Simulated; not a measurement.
TaGa₃ and its competing phases

Level of theory: DFT PBE, scalar-relativistic, plane waves, PAW. Settings: cutoff 420 eV, Γ-centred meshes spaced at most about 0.3 Å⁻¹, and about 0.25 Å⁻¹ or finer for metals (2π included), Gaussian smearing. No spin polarisation.

Formation energies are uncorrected and refer to the elements' standard structures at the same level.

Temperature and zero-point effects are left out. These runs have no spin–orbit coupling, which can matter for Ta.

The competitors are the elements and 3 reference phases of this chemical system (from databases or known types: Ta3Ga2, Ta5Ga3, TaGa3), relaxed at the same level; other known phases may be missing.

The candidate was reached from: SnPd3 type (Pm-3m).

```
Ta Ga
1.0
     4.03606    0.00000    0.00000
     0.00000    4.03606    0.00000
     0.00000    0.00000    4.03606
Ta Ga
1 3
Direct
  0.00000 0.00000 0.00000
  0.00000 0.50000 0.50000
  0.50000 0.00000 0.50000
  0.50000 0.50000 0.00000
```

Q: Is it stable, and against what?

A: Not the lowest form: another structure of the same formula lies lower. Its formation energy is 0.026 eV/atom. The lowest competing phase at this composition is this:

| phase | space group | source | share of atoms | ΔE_f (eV/atom) |
| --- | --- | --- | --- | --- |
| TaGa3 | I4/mmm (No. 139) | COD | 1.0000 | -0.163 |

The candidate lies 189 meV/atom above this phase (190 meV/atom from unrounded values). The candidate matches no cell in the subsets of the Crystallography Open Database and the Materials Project at hand. It is metastable at best. Whether it is a true minimum wasn't tested by phonons. It has the Cu3Au (L1_2) type.
